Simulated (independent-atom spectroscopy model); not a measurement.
## X-ray reflectivity of CdTe / BaTiO₃ / SiO₂

Simulated: specular X-ray reflectivity by Parratt recursion with Névot-Croce roughness and Henke factors; no beam divergence or background; θ is the grazing angle of incidence, not 2θ. Photon energy 8047.8 eV; layers from the top.

```tsv
layer	density (g/cm³)	thickness (nm)	roughness of its top (nm)
CdTe	5.27	2.65	0.88
BaTiO₃	5.79	1.64	0.3
SiO₂	2.2	substrate	0.53
```

```
θ (°)  log₁₀ R
  0.1    -0.04
 0.15    -0.06
  0.2    -0.11
 0.25    -0.57
  0.3    -0.84
 0.35    -1.05
  0.4    -1.24
 0.45    -1.43
  0.5    -1.62
 0.55    -1.81
  0.6    -2.00
 0.65    -2.21
  0.7    -2.43
 0.75    -2.67
  0.8    -2.94
 0.85    -3.24
  0.9    -3.60
 0.95    -4.04
    1    -4.60
 1.05    -5.04
  1.1    -4.76
 1.15    -4.48
  1.2    -4.32
 1.25    -4.23
  1.3    -4.20
 1.35    -4.20
  1.4    -4.24
 1.45    -4.29
  1.5    -4.37
 1.55    -4.46
  1.6    -4.56
 1.65    -4.68
  1.7    -4.81
 1.75    -4.95
  1.8    -5.10
 1.85    -5.26
  1.9    -5.42
 1.95    -5.58
    2    -5.74
 2.05    -5.89
  2.1    -6.03
 2.15    -6.17
  2.2    -6.30
 2.25    -6.43
  2.3    -6.56
 2.35    -6.70
  2.4    -6.86
 2.45    -7.03
  2.5    -7.22
 2.55    -7.44
```

The reflectivity stays below one half from 0.25° on. Away from its ends the grid shows 1 minimum deeper than 0.02 in log₁₀ R, and log₁₀ R is -7.4 at 2.55°.
